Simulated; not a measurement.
# Mixing Lu and Gd in the structure of LuNiBC

All numbers are calculated (PBEsol, collinear spin where a start has a moment, no spin-orbit coupling; PAW set soft_2, 420 eV, k-mesh 4×4×4), not measured.

End member LuNiBC, relaxed:

```yaml
crystal:
  lattice:
    - [-3.45154, -3.45154, 0.00000]
    - [3.45154, -3.45154, 0.00000]
    - [0.00000, 0.00000, 7.46524]
  atoms:
    - { symbol: B, position: [0.75000, 0.25000, 0.65045] }
    - { symbol: B, position: [0.25000, 0.75000, 0.65045] }
    - { symbol: B, position: [0.25000, 0.25000, 0.34955] }
    - { symbol: B, position: [0.75000, 0.75000, 0.34955] }
    - { symbol: C, position: [0.75000, 0.75000, 0.14908] }
    - { symbol: C, position: [0.25000, 0.25000, 0.14908] }
    - { symbol: C, position: [0.25000, 0.75000, 0.85092] }
    - { symbol: C, position: [0.75000, 0.25000, 0.85092] }
    - { symbol: Lu, position: [0.75000, 0.75000, 0.83860] }
    - { symbol: Lu, position: [0.25000, 0.25000, 0.83860] }
    - { symbol: Lu, position: [0.75000, 0.25000, 0.16140] }
    - { symbol: Lu, position: [0.25000, 0.75000, 0.16140] }
    - { symbol: Ni, position: [0.00000, 0.00000, 0.50000] }
    - { symbol: Ni, position: [0.50000, 0.50000, 0.50000] }
    - { symbol: Ni, position: [0.00000, 0.50000, 0.50000] }
    - { symbol: Ni, position: [0.50000, 0.00000, 0.50000] }
```

The end members, relaxed in this structure: Lu: 11.12 Å³ an atom; Gd: 11.98 Å³ an atom. The 4 Lu sites of a small cell are then shared in one or more ways, and cell and atoms relax.

| sites taken | mixing energy (meV a mixed site) | volume (Å³ an atom) | volume over the mean of the ends (%) | moment (μB) |
| --- | --- | --- | --- | --- |
| 3 Lu, 1 Gd | 28 | 11.34 | 0.1 | 7.0 |
| 1 Lu, 3 Gd | 25 | 11.77 | 0.1 | 21.1 |
| 2 Lu, 2 Gd | 36 | 11.56 | 0.1 | 14.1 |

Every mixed cell lies above the end members, so without entropy the two would rather stay apart in this structure. As a regular solution, energy = Ω x (1 − x), this gives Ω of 134 to 150 meV a site; such a solution mixes fully above Ω/2k, here about 830 K, by these few small cells. 

One relaxed mixed cell (GdLuNi2B2C2):

```
mixed
1.0
    -3.5192   -3.5192    0.0001
     3.5193   -3.5193    0.0002
     0.0001   -0.0004    7.4680
B C Gd Lu Ni
4 4 2 2 4
Direct
  0.7481 0.2484 0.6476
  0.2481 0.7484 0.6476
  0.2481 0.2484 0.3549
  0.7481 0.7484 0.3549
  0.7480 0.7484 0.1547
  0.2481 0.2484 0.1547
  0.2481 0.7483 0.8486
  0.7481 0.2484 0.8486
  0.7481 0.7484 0.8329
  0.2481 0.2484 0.8329
  0.7481 0.2483 0.1631
  0.2481 0.7483 0.1631
  0.9981 0.9984 0.4981
  0.4981 0.4984 0.4981
  0.9981 0.4984 0.4981
  0.4981 0.9984 0.4981
```

Caveats: Gd without a U keeps its half-filled shell, but its 4f levels lie too near the Fermi level; a metal with Cr, Mn, Fe, Co or Ni was run without spin, and may be magnetic; open f or d shells may hold a state above the lowest; a small cell repeats its arrangement periodically, so this isn't a truly random crystal; the end members kept the symmetry of the structure while the mixed cells were free to distort, which can lower these; an end member made by putting another element on the site need not exist, and other phases weren't compared.

Wall time of the runs, where recorded: PBEsol single point (2 runs, 16 atoms), 6.3 to 20 s each; PBEsol cell relaxation (5 runs, 8 to 16 atoms), 36 s to 8 min each. They ran on 8 threads of Arm Neoverse V1. Launch command: `dft run input.yaml --threads 8 --pin off --max-ram 14336MiB --backend cpu --events-out ev --progress --plain --runs-dir out`. The times give a sense of scale, and aren't a controlled comparison. The hosts were shared, and the program was a development build.
